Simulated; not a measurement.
SrTe:
```
CELL_PARAMETERS angstrom
      0.00000     3.35301     3.35301
      3.35301     0.00000     3.35301
      3.35301     3.35301     0.00000
ATOMIC_POSITIONS crystal
  Sr 0.00000 0.00000 0.00000
  Te 0.50000 0.50000 0.50000
```

Tensor components refer to the Cartesian frame of this cell.

### Question
Give the high-frequency dielectric tensor and the Born effective charge tensors of the independent atoms from DFPT, the unnamed program at the r²SCAN level (PAW).

### Answer

ε∞:
```
5.31  0.00  0.00
0.00  5.31  0.00
0.00  0.00  5.31
```
Z* of atom 1 (Sr), rows: field, columns: displacement, in e:
```
2.37  0.00  0.00
0.00  2.37  0.00
0.00  0.00  2.37
```
Z* of atom 2 (Te), rows: field, columns: displacement, in e:
```
-2.37   0.00   0.00
 0.00  -2.37   0.00
 0.00   0.00  -2.37
```

Static charges for comparison (Bader): Sr1 +1.50, Te2 -1.50 e. Born charges measure polarisation by displacement and can exceed these by far.

Space group Fm-3m (rock salt). Symmetry was held in the r²SCAN relaxation; of distortions, only those at the zone centre were tested. Scalar-relativistic: spin–orbit coupling is off unless named, which matters more the heavier the elements.

Potentials: the later of the program's two PAW sets.
